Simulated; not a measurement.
Rb2Te (anti-fluorite, Fm-3m) at seven volumes, plane-wave PAW PBEsol, scaled uniformly. One row is withheld.

```tsv
V (Å³/atom)	P (GPa)	gap on the k-mesh (eV)
45.468	1.49	2.04
46.967	0.91	1.99
48.466	?	?
49.965	0.00	1.90
51.464	-0.35	1.85
52.963	-0.65	1.81
54.462	-0.90	1.77
```

Q: Fit the shown pressures and predict the withheld one.

A: P = (3/2)B₀(x^(7/2) − x^(5/2))[1 + (3/4)(B′ − 4)(x − 1)] with x = (V₀/V)^(2/3). Least squares on the six rows gives V₀ = 49.969 Å³/atom, B₀ = 12.7 GPa, B′ = 4.56. At V = 48.466, x = 1.0206 and P = 0.42 GPa. The run itself gave 0.42 GPa.

Q: Do the same for the gap.

A: A parabola in y = ln(V/V₀) gives E_g = 1.90 + (-1.5)y + (0)y² eV; at y = -0.0305 that is 1.95 eV. The run gave 1.95 eV.

The first step of the workflow began from a Materials Project structure, measured or hypothetical; the Crystallography Open Database copy checked does not list it. Whether it is the stable phase at ambient conditions was not checked. Symmetry was held in the PBEsol relaxation; whether a distortion lowers the energy is not shown. Spin–orbit coupling is left out wherever it is not named.

Potentials: the later of the program's two PAW sets.
